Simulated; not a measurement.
B₆P in space group R-3m (No. 166; B on 18h, B on 18h, P on 6c) under volume change, plane-wave PAW r²SCAN, shape and atoms relaxed at each volume.

```tsv
V (Å³/atom)	E − E(relaxed) (meV/atom)	P (GPa)	gap on the k-mesh (eV)
7.935	52.6	23.07	2.71
8.197	…	…	…
8.458	5.3	6.64	2.72
8.720	0.0	0.00	2.67
8.981	4.8	-5.78	2.63
9.243	18.5	-10.80	2.59
9.505	…	…	…
```

Task: What belongs in the gaps?

Result: 
- 9.505, E − E(relaxed) (meV/atom): 39.7
- 9.505, P (GPa): -15.16
- 9.505, gap on the k-mesh (eV): 2.55
- 8.197, E − E(relaxed) (meV/atom): 22.2
- 8.197, P (GPa): 14.29
- 8.197, gap on the k-mesh (eV): 2.72

Task: What does a third-order Birch–Murnaghan fit give for V₀, B₀ and B′?

Result: V₀ = 8.72 Å³/atom, B₀ = 206 GPa, B′ = 3.7.

The first step of the workflow began from a Materials Project structure, measured or hypothetical; the Crystallography Open Database copy checked does not list it. Its standing as an ambient phase is unchecked. The cell was relaxed with r²SCAN under the symmetry of its start; its stability against distortions is not shown here.

Potentials: the earlier of the program's two PAW sets. The files were generated under PBE; for other functionals the program regenerates the frozen cores, and for LDA and PBEsol the local potential too.
